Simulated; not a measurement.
According to r²SCAN in a plane-wave PAW code, YSi₂Pd₂ in the tetragonal phase (I4/mmm; Y on 2a, Si on 4e, Pd on 4d) relaxes to a = 4.134 Å, c = 9.930 Å. Against the elements it lies at -0.99 eV/atom, with no fitted shifts.

Electronic character: metallic (no gap).

The first step of the workflow began from a Materials Project structure, measured or hypothetical; the Crystallography Open Database files this formula in space group No. 139, but the cells were not matched. Whether it is the stable phase at ambient conditions was not checked. The cell was relaxed with r²SCAN under the symmetry of its start; whether a distortion lowers the energy is not shown. The run is not spin-polarised. The references are the lowest solids computed at this level, not always the standard phases. Scalar-relativistic: spin–orbit coupling is off unless named, which matters more the heavier the elements.

Potentials: the later of the program's two PAW sets.
